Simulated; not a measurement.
## Property card for In₂Pt

In2Pt:
```cif
data_In4Pt2
_chemical_formula_sum 'In4 Pt2'
_space_group_name_H-M_alt 'P 1'
_space_group_IT_number 1
_cell_length_a 5.61794
_cell_length_b 5.61794
_cell_length_c 5.61794
_cell_angle_alpha 60.000
_cell_angle_beta 60.000
_cell_angle_gamma 60.000
loop_
_space_group_symop_operation_xyz
  'x, y, z'
loop_
_atom_site_label
_atom_site_type_symbol
_atom_site_fract_x
_atom_site_fract_y
_atom_site_fract_z
_atom_site_occupancy
In1 In 0.62500 0.62500 0.62500 1
In2 In 0.12500 0.62500 0.62500 1
In3 In 0.62500 0.12500 0.62500 1
In4 In 0.62500 0.62500 0.12500 1
Pt1 Pt 0.25000 0.25000 0.25000 1
Pt2 Pt 0.00000 0.00000 0.00000 1
```

Space group Fd-3m (No. 227), cubic Laves (MgCu2 type); conventional cell a = b = c = 7.9450 Å, α = β = γ = 90.00°.

Method: DFT-PBEsol with PAW potentials. Structure relaxed to zero pressure with the same functional. Other levels are named where they apply.

Cell and energy:

| Property | Value |
|---|---|
| Volume per atom | 20.90 Å³ |
| Density | 11.25 g/cm³ |
| Formation energy from the elements (no fitted shifts) | 0.54 eV/atom |

Electronic structure:

| Quantity | Value |
|---|---|
| Electronic character | metallic (no gap) |
| Density of states at the Fermi level | 0.60 states/eV per atom (mean over ±0.08 eV) |

The cell is a constructed one: a structure type filled with these elements; neither database checked (COD, Materials Project) lists it. COD files the formula under space group No. 225, so this cell is another polymorph or a model. Whether it is the stable phase at ambient conditions was not checked. Symmetry was held in the PBEsol relaxation; whether a distortion lowers the energy is not shown. The run is not spin-polarised. The references are the lowest solids computed at this level, not always the standard phases. Scalar-relativistic: spin–orbit coupling is off unless named, which matters more the heavier the elements.

Potentials: the earlier of the program's two PAW sets. The files were generated under PBE; for other functionals the program regenerates the frozen cores, and for LDA and PBEsol the local potential too.
